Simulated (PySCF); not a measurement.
**What different calculations give for C5H7F (SMILES C[C@H]1C=C(F)C1)**

```csv
quantity,value,level,conditions
dipole moment,1.68 D,"M06-2X/def2-TZVP, PySCF",[1]
dipole moment,1.44 D,"PBE/def2-TZVP, PySCF",[1]
highest occupied level,-8.31 eV,"M06-2X/def2-TZVP, PySCF",[1]
highest occupied level,-5.88 eV,"PBE/def2-TZVP, PySCF",[1]
mean static polarisability,57.0 bohr³,"M06-2X/def2-TZVP, PySCF",[1]
mean static polarisability,59.5 bohr³,"PBE/def2-TZVP, PySCF",[1]
orbital gap,9.75 eV,"M06-2X/def2-TZVP, PySCF",[1]
orbital gap,5.42 eV,"PBE/def2-TZVP, PySCF",[1]
```

[1] gas phase, geometry B3LYP-D3(BJ)/def2-SVP.

Levels differ between rows, so values are not all on one footing.
